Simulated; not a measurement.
Input:

Starting cell, SiS$_{2}$ (space group I-42d):

```
SiS2
1.0
   -2.75119     2.75119     4.30181
    2.75119    -2.75119     4.30181
    2.75119     2.75119    -4.30181
Si S
2 4
Direct
  0.75000   0.25000   0.50000
  0.00000   0.00000   0.00000
  0.10019   0.12500   0.47519
  0.87500   0.35019   0.97519
  0.64981   0.62500   0.52481
  0.37500   0.89981   0.02481
```

In this cell atom 3 (S, nearest neighbour Si at 2.141 Å; its periodic images, 5.5 Å or more away, move with it) is moved by u·(1.000, 0.000, 0.000) + v·(0.000, 1.000, 0.000); the rest is frozen.

Method: PBEsol (plane waves to 420 eV, PAW, scalar-relativistic). k mesh 7×7×7 (Γ-centred), Fermi-Dirac smearing 0.05 eV. The energy includes the smearing's −TS. SiS2 was relaxed with its symmetry unable to fall. This is one of several known forms of SiS2; the measured ambient cells at hand have space group No. 72. The zero of ΔE is the undisplaced structure. Axes are in Å.

The scan covers u from -0.320 to 0.320 Å in 7 points and v from -0.320 to 0.320 Å in 7 points.

Task: In which direction of the plane is the atom held most weakly?

Result: Along u.

Task: What are the two principal curvatures of the energy at the centre?

Result: 10.6 and 12.9 eV/Å².

(For displaced atoms, the force is minus the slope of the energy, and its curvature is a force constant, which sets phonon frequencies.)
